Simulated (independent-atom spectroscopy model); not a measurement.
Simulated primary fluorescence of a thick homogeneous sample (Sherman equation, xraylib cascade cross sections); no secondary enhancement or detector response. Only a fixed set of main lines is modelled (Kα, Kβ; from Sc Lℓ, Lη, Lα, Lβ1-4,6,15, Lγ1-3; from Gd Mα and Mβ, which are rough), and Siegbahn partners within 80 eV are merged at their weighted mean. Lines under 1 keV or 0.3 % are left out. Conditions: 20.216 keV photons, incidence 60°, take-off 40° from the surface.

Question: Every element of the compound shows at least one peak. Which elements are present, and in what ratio?

```
energy (keV)  relative intensity
       2.270                 2.4
       2.362                 1.5
       5.228                 2.4
       5.722                 1.7
       5.723                0.37
       5.829                0.58
       6.090                0.55
       6.604                0.32
       8.953                 4.4
      10.172                11.1
      10.268               100.0
      10.994                 2.0
      11.812                 1.8
      11.931                 8.0
      12.213                86.4
      12.269                29.1
      12.390                 9.4
      14.291                15.4
      14.625                 2.0
      14.738                 2.0
```

Answer: Nd₃Tl₅. Assignments: 2.270 Tl Mα1,2, 2.362 Tl Mβ, 5.228 Nd Lα1,2, 5.722 Nd Lβ1, 5.723 Nd Lβ4, 5.829 Nd Lβ3, 6.090 Nd Lβ2,15, 6.604 Nd Lγ1, 8.953 Tl Lℓ, 10.172 Tl Lα2, 10.268 Tl Lα1, 10.994 Tl Lη, 11.812 Tl Lβ6, 11.931 Tl Lβ4, 12.213 Tl Lβ1, 12.269 Tl Lβ2,15, 12.390 Tl Lβ3, 14.291 Tl Lγ1, 14.625 Tl Lγ2, 14.738 Tl Lγ3. In a thick sample the intensity ratios also depend on absorption in the matrix, so the composition follows only by matching a full calculation.
